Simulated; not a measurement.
Input:

AlN:
```
AlN
1.0
    0.00000     2.03530     2.03530
    2.03530     0.00000     2.03530
    2.03530     2.03530     0.00000
Al N
1 1
Direct
  0.00000   0.00000   0.00000
  0.50000   0.50000   0.50000
```

This is the PBE-relaxed structure.

Question: All from plane-wave PAW PBE, unless another level is named. Give the formation energy from the elements (no fitted shifts).

Answer: -1192 meV/atom.

Question: Give the smallest direct gap on the standard path.

Answer: 5.38 eV.

Question: Predict the hole effective mass, band 2 of 3 at the edge.

Answer: 0.93 along [100], 0.93 along [110], 2.2 along [111] (mₑ).

Question: And the weight of the valence-edge state by species (Voronoi cells)?

Answer: N 90 %, Al 10 %.

Space group Fm-3m (rock salt). This is a known high-pressure phase of the composition, computed here at zero pressure and temperature. The PBE relaxation kept the symmetry of its start; whether a distortion lowers the energy is not shown. The references are the lowest solids computed at this level, not always the standard phases (solids in place of the gases).

Potentials: the later of the program's two PAW sets.
